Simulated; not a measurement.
**Profile along the N–V line in VN (rock salt)**

VN (rock salt)

```xyz
2
Lattice="0.0000 2.0524 2.0524 2.0524 0.0000 2.0524 2.0524 2.0524 0.0000" Properties=species:S:1:pos:R:3 pbc="T T T"
N      0.0000     0.0000     0.0000
V      2.0524     2.0524     2.0524
```

Fields along a shortest N–V line of a {100} plane (2.05 Å), from N to V, interpolated on the slice's grid (step about 0.1 Å). Computed with r2SCAN (plane waves to 500 eV, PAW, scalar-relativistic). k mesh 19×19×19. Inside the PAW spheres the values are not all-electron values, and peaks at nuclei hang on which shells count as valence. Relaxed VN ends ferromagnetic. The PAW data are the program's earlier set. VN was relaxed with its symmetry unable to fall. The magnetic order is the one the run started from; other orders were not tried.

```json
[
 {"distance from N (Å)": "0.00", "valence electron density (e/Å³)": "3.23", "spin density, up minus down (e/Å³)": "0.00", "electron localisation function": "x", "ELF of the up spins": "x", "ELF of the down spins": "x"},
 {"distance from N (Å)": "0.20", "valence electron density (e/Å³)": "3.44", "spin density, up minus down (e/Å³)": "-0.01", "electron localisation function": "x", "ELF of the up spins": "x", "ELF of the down spins": "x"},
 {"distance from N (Å)": "0.41", "valence electron density (e/Å³)": "2.94", "spin density, up minus down (e/Å³)": "-0.01", "electron localisation function": "0.64", "ELF of the up spins": "0.64", "ELF of the down spins": "0.64"},
 {"distance from N (Å)": "0.61", "valence electron density (e/Å³)": "1.61", "spin density, up minus down (e/Å³)": "0.00", "electron localisation function": "0.81", "ELF of the up spins": "0.81", "ELF of the down spins": "0.81"},
 {"distance from N (Å)": "0.82", "valence electron density (e/Å³)": "0.84", "spin density, up minus down (e/Å³)": "0.00", "electron localisation function": "0.68", "ELF of the up spins": "0.67", "ELF of the down spins": "0.68"},
 {"distance from N (Å)": "1.02", "valence electron density (e/Å³)": "0.58", "spin density, up minus down (e/Å³)": "0.01", "electron localisation function": "0.19", "ELF of the up spins": "0.19", "ELF of the down spins": "0.20"},
 {"distance from N (Å)": "1.23", "valence electron density (e/Å³)": "0.91", "spin density, up minus down (e/Å³)": "0.01", "electron localisation function": "0.19", "ELF of the up spins": "0.18", "ELF of the down spins": "0.19"},
 {"distance from N (Å)": "1.44", "valence electron density (e/Å³)": "3.19", "spin density, up minus down (e/Å³)": "0.04", "electron localisation function": "0.49", "ELF of the up spins": "0.47", "ELF of the down spins": "0.52"},
 {"distance from N (Å)": "1.64", "valence electron density (e/Å³)": "8.17", "spin density, up minus down (e/Å³)": "0.18", "electron localisation function": "0.69", "ELF of the up spins": "0.67", "ELF of the down spins": "0.71"},
 {"distance from N (Å)": "1.84", "valence electron density (e/Å³)": "14.14", "spin density, up minus down (e/Å³)": "0.38", "electron localisation function": "x", "ELF of the up spins": "x", "ELF of the down spins": "x"},
 {"distance from N (Å)": "2.05", "valence electron density (e/Å³)": "16.98", "spin density, up minus down (e/Å³)": "0.48", "electron localisation function": "x", "ELF of the up spins": "x", "ELF of the down spins": "x"}
]
```

x: too close to a nucleus for the ELF to mean much.

Density on the N–V line (2.05 Å) at its midpoint: 0.58 e/Å³. ELF at that point: 0.19.
